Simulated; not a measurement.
# Structure search for CdBr3

The calculation used an electronic-structure code, DFT PBE, scalar-relativistic, plane waves, PAW. All cells share a 420 eV cutoff and Γ-centred k meshes spaced at most about 0.3 Å⁻¹ (about 0.25 or finer for metals, 2π included). No spin polarisation.

The zero of energy is the elements' standard structures at the same level; no fitted shifts are applied. The references include crystalline Br.

All energies are static (0 K, no zero-point motion). Larger cells and other orderings weren't all tried, so the list isn't exhaustive. For metals, differences of a few meV/atom aren't resolved. No dispersion correction is applied, so the spacing and binding between layers, chains or molecules are poorly described (P-6m2 at 40.5 Å³/atom, P-6m2 at 35.9 Å³/atom, P4/mmm at 33.5 Å³/atom), and this can change margins and order among such cells. In P-6m2 at 40.5 Å³/atom, P-6m2 at 35.9 Å³/atom, P4/mmm at 33.5 Å³/atom, Im-3m, Fm-3m and others an odd number of electrons in the primitive cell allows no gap without spin; a larger cell or a magnetic state could open one. Cd atoms have no neighbour within bonding distance in Pm-3m at 66.1 Å³/atom, so such a cell has in effect fallen apart. The reference form of Br is held partly by dispersion forces, which this level lacks.

Invented guesses were relaxed alike, and ends that match in structure were merged. ΔE counts from the first row. Coordination counts Br atoms around Cd (those within 1.25 times the shortest such distance or 1.15 times the sum of covalent radii, 1.27 where that leaves under three; a plus sign parts nearer from farther groups; the shortest distance is added where it exceeds 1.18 times the sum of covalent radii; a slash parts the counts of unlike sites). The ends were matched against large subsets of the Crystallography Open Database and the Materials Project, so a missing match doesn't prove that a structure is unreported.

```
 #                            reached from          type and space group  atoms  Å³/atom        coordination  ΔE (meV/atom)  gap on mesh (eV)  in databases
 1                        AlF3 type (R-3c)                R-3c (No. 167)      8     30.4                Cd 6              0              0.00      no match
 2                             random cell               P-6m2 (No. 187)      4     40.5                Cd 6              8              0.00      no match
 3                             random cell               P-6m2 (No. 187)      4     35.9                Cd 6             90              0.00      no match
 4                     Tm3Mg type (P4/mmm)              P4/mmm (No. 123)      4     33.5                Cd 8            201              0.00      no match
 5                        A15 type (Pm-3n)               Pm-3n (No. 223)      8     26.0    Cd 12 from 3.3 Å            322              0.00      no match
 6  EuBi3 type (R-3m), changed on relaxing               Im-3m (No. 229)      4     29.6                Cd 6            353              0.00      no match
 7                      PrMg3 type (Fm-3m)  BiF3 (D0_3), Fm-3m (No. 225)      4     26.0   Cd 8+6 from 3.2 Å            430              0.00      no match
 8                             random cell               Pm-3m (No. 221)      8     66.1  Cd 6/24 from 5.9 Å            446              0.00      no match
 9                     MgPt3 type (P4/mmm)              P4/mmm (No. 123)      4     26.5   Cd 8+4 from 3.3 Å            490              0.00      no match
10               Cu3Au (L1_2) type (Pm-3m)               Pm-3m (No. 221)      4     27.0    Cd 12 from 3.4 Å            549              0.00      no match
```

The lowest: Space group R-3c (No. 167), trigonal, a = 7.074 Å, c = 16.849 Å. Around Cd lie 6 Br at 2.80 Å; around Br lie 2 Cd at 2.80 Å. Its energy over the elements is −0.41 eV/atom. Whether it is stable depends on the other phases of the system, which aren't compared here. An observed structure of this formula, if there is one, may be missing.

```cif
data_structure
_symmetry_space_group_name_H-M 'R-3c:H'
_symmetry_Int_Tables_number 167
_cell_length_a 7.0743
_cell_length_b 7.0743
_cell_length_c 16.8486
_cell_angle_alpha 90.000
_cell_angle_beta 90.000
_cell_angle_gamma 120.000
_cell_volume 730.24
loop_
_atom_site_label
_atom_site_type_symbol
_atom_site_symmetry_multiplicity
_atom_site_Wyckoff_symbol
_atom_site_fract_x
_atom_site_fract_y
_atom_site_fract_z
_atom_site_occupancy
Cd1 Cd 6 b 0.33333 0.66667 0.16667 1
Br1 Br 18 e 0.98170 0.33333 0.08333 1
```

The second: Space group P-6m2 (No. 187), hexagonal, a = 6.974 Å, c = 3.847 Å. Cd has 6 Br at 2.80 Å; around Br lie 2 Cd at 2.80 Å. Counting Br atoms around Cd, the first and the second both have Cd 6. Cells relaxed within their symmetry can be saddle points. Some structure types and database cells were kept out of the candidates from the start, so a known form may be missing.
